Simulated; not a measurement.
A starting guess for Ca:

```
CELL_PARAMETERS angstrom
      0.00000     2.79000     2.79000
      2.79000     0.00000     2.79000
      2.79000     2.79000     0.00000
ATOMIC_POSITIONS crystal
  Ca 0.00000 0.00000 0.00000
```

Task: What pressure does PBE+D3(BJ) (plane waves, PAW) find here?

Result: -1.3 GPa.

Task: Cell and atoms are relaxed under the start's symmetry. What changes?

Result: The volume shrinks by 7.6 % and the energy changes by -14 meV/atom; space group Fm-3m. Structure at the end of this first relaxation, on a coarse k-mesh:
```
CELL_PARAMETERS angstrom
      0.00000     2.71788     2.71788
      2.71788     0.00000     2.71788
      2.71788     2.71788     0.00000
ATOMIC_POSITIONS crystal
  Ca 0.00000 0.00000 0.00000
```

The cell was relaxed with PBE+D3(BJ) under the symmetry of its start. The pairwise dispersion correction was not fitted to metals.

Potentials: the earlier of the program's two PAW sets.
